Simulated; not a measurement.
Input file for the program:

Input:
```yaml
crystal:
  lattice:
    - [1.7577267857, -6.6714839901, 0.0]
    - [1.7577267857, 6.6714839901, 0.0]
    - [0.0, 0.0, 3.5571547774]
  atoms:
    - { symbol: Si, position: [0.9399111847, 0.0600888153, 0.75] }
    - { symbol: Si, position: [0.0600888153, 0.9399111847, 0.25] }
    - { symbol: Si, position: [0.250364564, 0.749635436, 0.75] }
    - { symbol: Si, position: [0.749635436, 0.250364564, 0.25] }
    - { symbol: Ti, position: [0.6024315507, 0.3975684493, 0.75] }
    - { symbol: Ti, position: [0.3975684493, 0.6024315507, 0.25] }
kpoints:
  mp_grid: { grid: [12, 12, 12] }
  band_path:
    path:
      - [[0.0, 0.0, 0.0], [-0.5, 0.5, 0.0], [-0.2673539305, 0.7326460695, 0.0]]  # Γ-Y-C_0
      - [[0.2673539305, 0.2673539305, 0.0], [0.0, 0.0, 0.0], [0.0, 0.0, 0.5], [0.2673539305, 0.2673539305, 0.5]]  # Σ_0-Γ-Z-A_0
      - [[-0.2673539305, 0.7326460695, 0.5], [-0.5, 0.5, 0.5], [-0.5, 0.5, 0.0]]  # E_0-T-Y
      - [[0.0, 0.0, 0.0], [0.0, 0.5, 0.0], [0.0, 0.5, 0.5], [0.0, 0.0, 0.5], [-0.5, 0.5, 0.5]]  # Γ-S-R-Z-T
    npoints: 10
basis: { xc_grid: 2 }
hamiltonian:
  xc: pbesol
  pseudopotentials: { kind: paw }
scf:
  n_extra_bands: 12
  convergence: { dr2_threshold: 0.0000000001 }
  occupations: { method: gaussian, width: 0.05 }
checkpoint: { write: metal.run }
output:
  forces: true
  stress: true
  eigenvalues: true
  cutoff_correction: 700 eV
  dos:
    e_range: [-15.0, 12.0]
    de: 0.05
    nscf_kmesh: { grid: [18, 18, 17] }
    projected: { site_lists: { cell: [Si, Ti] } }
```

Output (shortened):

```
Pseudopotential: Si, paw, valence charge 4
Pseudopotential: Ti, paw, valence charge 12
Functional definition: PBEsol
Crystal: 6 atoms, lattice volume = 83.427 Å³
Basis set: ecut = 420 eV, 1625 PW (Γ), exchange–correlation on 96×96×48 points (8 copies of the dense FFT grid, shifted against one another)
Bands: 32, of which v1, the nominal top of the filled ones, is band 20 counted from 1 (19 counted from 0)
Symmetry: 8 space group operations
Space group: Cmcm (ITA 63), of the structure as read, at distance tolerance 4.4e-5 Å
k-points: 301 of 1728
SCF iter   1: F=—  HF=-7437.809077 eV  |F-HF|=—  |Δ(HF+E_count)|=         —  Δρ=5.46e-3  dr2=4.84e-2  ethr=1.77e-3  ⟨swp⟩=5.4  Hψ=44576  notcnv=0  defer=115
preconditioner: auto → Kerker (q_TF=auto, 2.414 Å⁻¹)
SCF iter   2: F=—  HF=-7437.803866 eV  |F-HF|=—  |Δ(HF+E_count)|=   5.21e-3  Δρ=3.20e-3  dr2=1.98e-2  ethr=1.21e-4  ⟨swp⟩=1.2  Hψ=12124  notcnv=0  defer=505
SCF iter   3: F=—  HF=-7437.800619 eV  |F-HF|=—  |Δ(HF+E_count)|=   3.25e-3  Δρ=2.84e-4  dr2=1.70e-4  ethr=4.94e-5  ⟨swp⟩=2.1  Hψ=9973  notcnv=0  defer=505
SCF iter   4: F=—  HF=-7437.800586 eV  |F-HF|=—  |Δ(HF+E_count)|=   3.38e-5  Δρ=8.54e-5  dr2=1.43e-5  ethr=4.26e-7  ⟨swp⟩=2.2  Hψ=11175  notcnv=0  defer=505
SCF iter   5: F=—  HF=-7437.800643 eV  |F-HF|=—  |Δ(HF+E_count)|=   5.79e-5  Δρ=1.98e-5  dr2=7.43e-7  ethr=3.59e-8  ⟨swp⟩=2.3  Hψ=10733  notcnv=0  defer=505
SCF iter   6: F=—  HF=-7437.800643 eV  |F-HF|=—  |Δ(HF+E_count)|=   1.06e-7  Δρ=5.19e-6  dr2=2.17e-8  ethr=1.86e-9  ⟨swp⟩=2.4  Hψ=11800  notcnv=0  defer=527
SCF iter   7: F=—  HF=-7437.800643 eV  |F-HF|=—  |Δ(HF+E_count)|=   6.44e-9  Δρ=1.09e-6  dr2=1.09e-9  ethr=5.43e-11  ⟨swp⟩=2.0  Hψ=13440  notcnv=0  defer=527
SCF iter   8: F=-7437.800643 eV  HF=-7437.800643 eV  |F-HF|=1.64e-11  |Δ(HF+E_count)|=  1.89e-10  Δρ=2.01e-7  dr2=2.88e-11  ethr=1.00e-12  ⟨swp⟩=8.5  Hψ=41996  notcnv=0
SCF 1 converged in 8 iterations: F = -7437.800643 eV  dr2 = 2.88e-11
NSCF: frozen V_eff on 114 k-points
NSCF: frozen V_eff on 819 k-points
SCF converged after 8 iterations
Free energy (F): -7437.800643 eV
Harris-Foulkes:  -7437.800643 eV  (|F-HF|=1.64e-11)
Internal energy: -7437.798882 eV  (E = F + TS)
E sigma→0 (E₀):  -7437.799763 eV
Entropy (-TS):   -0.001761 eV (-0.294 meV/atom)
Estimated correction to a cutoff of 700 eV: -0.003779 eV
Fermi energy:    13.172236 eV
--- Per-component energies (eV) ---
  E_band       = -212.452814
  E_kinetic    = 722.776302
  E_local      = -2050.882077  (includes V_loc(G=0)·N_el)
  E_nonlocal   = 121.693720
  E_hartree    = 894.548820
  E_xc         = -421.337802
  E_vxc        = -442.500226  (∫ρ·V_xc dr)
  E_paw        = -4041.693339  (= ΣΔE_a)
  E_vpaw       = -352.638455  (= ΣTr[D̂ρ^β])
  E_aug_tail   = 0.000270  (compensation charges beyond the density's cutoff)
  E_ewald      = -2663.309786
  E_core_change = 0.405011  (= ΣΔE_core)
  E_smearing   = -0.001761  (= −TS)
  E_closure    = 0.000000  (closes the sum)
  Σ components = -7437.800643   (vs F -7437.800643, Δ=0.00e0)
  [band-id]    e_kinetic+e_local+e_nonlocal+2·e_hartree+e_vxc+e_vpaw+e_augmentation_tail = -212.452827   (vs E_band -212.452814, Δ=-1.32e-5)
--- Forces (eV/Å), atoms counted from 1 ---
  atom   1  Si     0.00000000    -0.00074634     0.00000000
  atom   2  Si     0.00000000     0.00074634     0.00000000
  atom   3  Si     0.00000000     0.00026883     0.00000000
  atom   4  Si     0.00000000    -0.00026883     0.00000000
  atom   5  Ti     0.00000000    -0.00018881     0.00000000
  atom   6  Ti     0.00000000     0.00018881     0.00000000
  max |Σ_I F_I| component: 0.0 eV/Å
--- Stress (GPa, compression-positive) ---
        0.002105       0.000000       0.000000
        0.000000       0.002699       0.000000
        0.000000       0.000000      -0.003705
  P = ⅓ Tr σ = 0.0004 GPa (0.004 kbar)
--- Band table (eV; the first three rows and the last of 301) ---
  k-point 0: bands = ["-43.3133", "-43.3017", "-19.7868", "-19.7455", "-19.7453", "-19.7298", "-19.7134", "-19.6838", "-0.0322", "2.3617", "4.4863", "9.6805", "9.9909", "10.2020", "10.6073", "10.6431", "10.9774", "11.1374", "11.1589", "13.6201", "13.9826", …
  k-point 1: bands = ["-43.3129", "-43.3016", "-19.7858", "-19.7509", "-19.7446", "-19.7296", "-19.7173", "-19.6838", "0.0509", "2.4313", "4.5619", "8.7695", "9.7642", "10.2465", "10.5775", "10.9519", "11.0092", "11.1243", "11.4137", "13.4446", "13.7564", …
  k-point 2: bands = ["-43.3116", "-43.3015", "-19.7840", "-19.7647", "-19.7427", "-19.7293", "-19.7268", "-19.6847", "0.2988", "2.6397", "4.7719", "7.5745", "8.7968", "10.3707", "10.4062", "11.0800", "11.1087", "11.2353", "11.9960", "13.0889", "13.5033", …
  k-point 300: bands = ["-43.3035", "-43.3035", "-19.8150", "-19.8150", "-19.7314", "-19.7314", "-19.7105", "-19.7105", "3.1957", "3.1957", "3.9209", "3.9209", "9.5874", "9.5874", "9.7682", "9.7682", "11.0651", "11.0651", "12.2838", "12.2838", "13.7287", …
```

Cost: about 3 core-minutes (a rough figure) on shared cores.

The cell was relaxed with PBEsol under the symmetry of its start. The run is not spin-polarised.

Potentials: the later of the program's two PAW sets.

The program is a plane-wave DFT code.
